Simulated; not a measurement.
A run. Input:

Input:
```yaml
crystal:
  lattice:
    - [0.0, 2.7541121344, 2.7541121344]
    - [2.7541121344, 0.0, 2.7541121344]
    - [2.7541121344, 2.7541121344, 0.0]
  atoms:
    - { symbol: Mg, position: [0.5, 0.5, 0.5] }
    - { symbol: Se, position: [0.0, 0.0, 0.0] }
kpoints:
  mp_grid: { grid: [7, 7, 7] }
  band_path:
    path:
      - [[0.0, 0.0, 0.0], [0.5, 0.0, 0.5], [0.625, 0.25, 0.625]]  # Γ-X-U
      - [[0.375, 0.375, 0.75], [0.0, 0.0, 0.0], [0.5, 0.5, 0.5], [0.5, 0.25, 0.75], [0.5, 0.0, 0.5]]  # K-Γ-L-W-X
      - [VBM, CBM]
    npoints: 12
basis: { xc_grid: 2 }
hamiltonian:
  xc: pbe
  pseudopotentials: { kind: paw }
magnetization: { noncollinear: true, spin_orbit: true }
scf:
  n_extra_bands: 12
  convergence: { dr2_threshold: 0.0000000001 }
  occupations: { method: gaussian, width: 0.01 }
checkpoint: { write: soc.run }
output: { eigenvalues: true }
```

Output (shortened):

```
Pseudopotentials: kind: paw_fr
Pseudopotential: Mg, paw_fr, valence charge 10
Pseudopotential: Se, paw_fr, valence charge 16
Functional definition: PBE
non-collinear run that drives no moment, with spin-orbit …
Crystal: 2 atoms, lattice volume = 41.781 Å³
Basis set: ecut = 420 eV, 869 PW (Γ), exchange–correlation on 54×54×54 points (8 copies of the dense FFT grid, shifted against one another)
Bands: 38, of which v1, the nominal top of the filled ones, is band 26 counted from 1 (25 counted from 0)
Symmetry: 48 space group operations + 48 with time reversal
k-points: 20 of 343
Projection manifold: j_resolved (fully-relativistic pseudo-atomic orbitals)
Initial density: superposition of atomic densities (chi_scale 0.1, normalization cell, long waves kept (reshape's long-wave potential 0.00 eV rms))
Initial wavefunctions: pseudopotential atomic-orbital guess
Eigensolver: davidson
Functional: x = pbe(κ = 0.804, μ = 0.2195149727645171), c = pbe(β = 0.06672455060314922)
SCF iter   1: F=—  HF=-7395.717968 eV  |F-HF|=—  |Δ(HF+E_count)|=         —  Δρ=4.62e-2  dr2=5.29e-1  dr2_m=0.00e0 (ungated)  ethr=3.10e-3  |M|=0.00e0 ∫|m|=0.00e0 μB  |m|>n=0.0e0 m-floor=0.0e0 τ_xc=0.0e0  β_m=0.30  ⟨swp⟩=7.5  Hψ=2437  notcnv=0  defer=12
all-band conjugate gradients solve this SCF's bands
preconditioner: auto → none
SCF iter   2: F=—  HF=-7395.588059 eV  |F-HF|=—  |Δ(HF+E_count)|=   1.30e-1  Δρ=2.83e-2  dr2=1.83e-1  dr2_m=0.00e0 (ungated)  ethr=2.04e-3  |M|=0.00e0 ∫|m|=0.00e0 μB  |m|>n=0.0e0 m-floor=0.0e0 τ_xc=0.0e0  β_m=0.49  ⟨swp⟩=2.0  Hψ=526  notcnv=0  defer=108
SCF iter   3: F=—  HF=-7395.562486 eV  |F-HF|=—  |Δ(HF+E_count)|=   2.56e-2  Δρ=6.23e-3  dr2=9.28e-3  dr2_m=0.00e0 (ungated)  ethr=7.04e-4  |M|=0.00e0 ∫|m|=0.00e0 μB  |m|>n=0.0e0 m-floor=0.0e0 τ_xc=0.0e0  β_m=0.59  ⟨swp⟩=2.5  Hψ=550  notcnv=0  defer=108
SCF iter   4: F=—  HF=-7395.565861 eV  |F-HF|=—  |Δ(HF+E_count)|=   3.37e-3  Δρ=6.23e-4  dr2=1.41e-4  dr2_m=0.00e0 (ungated)  ethr=3.57e-5  |M|=0.00e0 ∫|m|=0.00e0 μB  |m|>n=0.0e0 m-floor=0.0e0 τ_xc=0.0e0  β_m=0.63  ⟨swp⟩=2.5  Hψ=526  notcnv=0  defer=108
SCF iter   5: F=—  HF=-7395.565941 eV  |F-HF|=—  |Δ(HF+E_count)|=   8.07e-5  Δρ=1.56e-4  dr2=4.66e-6  dr2_m=0.00e0 (ungated)  ethr=5.41e-7  |M|=0.00e0 ∫|m|=0.00e0 μB  |m|>n=0.0e0 m-floor=0.0e0 τ_xc=0.0e0  β_m=0.75  ⟨swp⟩=2.0  Hψ=652  notcnv=0  defer=108
SCF iter   6: F=—  HF=-7395.565942 eV  |F-HF|=—  |Δ(HF+E_count)|=   1.14e-6  Δρ=1.92e-5  dr2=8.40e-8  dr2_m=0.00e0 (ungated)  ethr=1.79e-8  |M|=0.00e0 ∫|m|=0.00e0 μB  |m|>n=0.0e0 m-floor=0.0e0 τ_xc=0.0e0  β_m=0.77  ⟨swp⟩=2.0  Hψ=406  notcnv=0  defer=108
SCF iter   7: F=—  HF=-7395.565943 eV  |F-HF|=—  |Δ(HF+E_count)|=   8.99e-7  Δρ=1.88e-6  dr2=1.06e-9  dr2_m=0.00e0 (ungated)  ethr=3.23e-10  |M|=0.00e0 ∫|m|=0.00e0 μB  |m|>n=0.0e0 m-floor=0.0e0 τ_xc=0.0e0  β_m=0.88  ⟨swp⟩=2.0  Hψ=622  notcnv=0  defer=108
SCF iter   8: F=-7395.565943 eV  HF=-7395.565943 eV  |F-HF|=9.09e-13  |Δ(HF+E_count)|=   1.73e-9  Δρ=1.04e-7  dr2=2.85e-12  dr2_m=0.00e0 (ungated)  ethr=1.00e-12  |M|=0.00e0 ∫|m|=0.00e0 μB  |m|>n=0.0e0 m-floor=0.0e0 τ_xc=0.0e0  ⟨swp⟩=8.6  Hψ=1351  notcnv=0
SCF 1 converged in 8 iterations: F = -7395.565943 eV  dr2 = 2.85e-12
NSCF: frozen V_eff on 16 k-points
NSCF: frozen V_eff on 16 k-points
NSCF: frozen V_eff on 16 k-points
NSCF: frozen V_eff on 8 k-points
NSCF: frozen V_eff on 5 k-points
NSCF: frozen V_eff on 5 k-points
NSCF: frozen V_eff on 5 k-points
NSCF: frozen V_eff on 5 k-points
NSCF: frozen V_eff on 3 k-points
NSCF: frozen V_eff on 87 k-points
SCF converged after 8 iterations
Magnetization: |M| = 0.0000 μB,  M = (+0.0000, +0.0000, +0.0000) μB
Absolute magnetization: 0.0000 μB (∫|m|)
  site 0: m = (+0.0000, +0.0000, +0.0000) μB, |m| = 0.0000 μB  (R = 1.14 Å)
  site 1: m = (+0.0000, +0.0000, +0.0000) μB, |m| = 0.0000 μB  (R = 1.14 Å)
Free energy (F): -7395.565943 eV
Harris-Foulkes:  -7395.565943 eV  (|F-HF|=9.09e-13)
Internal energy: -7395.565943 eV  (E = F + TS)
E sigma→0 (E₀):  -7395.565943 eV
Fermi energy:    8.424968 eV
--- Per-component energies (eV) ---
  E_band       = -710.229841
  E_kinetic    = 196.397748
  E_local      = -3866.969592  (includes V_loc(G=0)·N_el)
  E_nonlocal   = -501.211138
  E_hartree    = 1704.042775
  E_xc         = -134.495235
  E_vxc        = -137.344175  (∫ρ·V_xc dr)
  E_paw        = -2204.054103  (= ΣΔE_a)
  E_vpaw       = 190.812363  (= ΣTr[D̂ρ^β])
  E_aug_tail   = -0.000582  (compensation charges beyond the density's cutoff)
  E_ewald      = -2589.275817
  E_smearing   =  0.000000  (= −TS)
  E_closure    =  0.000000  (closes the sum)
  Σ components = -7395.565943   (vs F -7395.565943, Δ=0.00e0)
  [band-id]    e_kinetic+e_local+e_nonlocal+2·e_hartree+e_vxc+e_vpaw+e_augmentation_tail = -710.229826   (vs E_band -710.229841, Δ=1.59e-5)
--- Band table (eV; the first three rows and the last of 20) ---
  k-point 0: bands = ["-68.0310", "-68.0310", "-39.3225", "-39.3225", "-39.3225", "-39.3225", "-38.4304", "-38.4304", "-38.4304", "-38.4304", "-38.4269", "-38.4269", "-34.9764", "-34.9764", "-34.6879", "-34.6879", "-34.6879", "-34.6879", "-5.4059", "-5.4059", "7.0841", "7.0841", "7.5035", "7.5035", "7.5035", "7.5035", "9.7691", "9.7691", "14.7954", "14.7954", "14.7954", "14.7954", "14.8063", "14.8063", "17.3002", "17.3002", "17.3002", "17.3002"]
  k-point 1: bands = ["-68.0310", "-68.0310", "-39.3225", "-39.3225", "-39.3224", "-39.3224", "-38.4304", "-38.4304", "-38.4303", "-38.4303", "-38.4268", "-38.4268", "-34.9766", "-34.9766", "-34.6883", "-34.6883", "-34.6879", "-34.6879", "-5.2425", "-5.2425", "5.8969", "5.8969", "7.1247", "7.1247", "7.3803", "7.3803", "10.9098", "10.9098", "14.4417", "14.4417", "15.0046", "15.0046", "15.0051", "15.0051", "16.2049", "16.2049", "16.2186", "16.2186"]
  k-point 2: bands = ["-68.0310", "-68.0310", "-39.3225", "-39.3225", "-39.3223", "-39.3223", "-38.4305", "-38.4305", "-38.4303", "-38.4303", "-38.4267", "-38.4267", "-34.9770", "-34.9770", "-34.6891", "-34.6891", "-34.6880", "-34.6880", "-4.8261", "-4.8261", "3.9900", "3.9900", "6.8770", "6.8770", "7.1370", "7.1370", "11.3851", "11.3851", "14.1652", "14.1652", "14.1715", "14.1715", "15.3248", "15.3248", "17.1253", "17.1253", "17.3603", "17.3603"]
  k-point 19: bands = ["-68.0309", "-68.0309", "-39.3223", "-39.3223", "-39.3222", "-39.3222", "-38.4303", "-38.4303", "-38.4302", "-38.4302", "-38.4265", "-38.4265", "-34.9779", "-34.9779", "-34.6898", "-34.6898", "-34.6891", "-34.6891", "-4.0545", "-4.0545", "3.9556", "3.9556", "4.1108", "4.1108", "5.4721", "5.4721", "11.4404", "11.4404", "14.0237", "14.0237", "15.0505", "15.0505", "15.7014", "15.7014", "18.8728", "18.8728", "20.0179", "20.0179"]
  band table: 38 of 38 bands, residual norms ≤ 1.0e-3 eV
```

Cost: roughly 14 core-seconds on shared cores.

Space group Fm-3m (rock salt). The PBE relaxation kept the symmetry of its start. The volume moved by -28 % from the start of the relaxation.

Potentials: the later of the program's two PAW sets.

The program is a plane-wave DFT code.
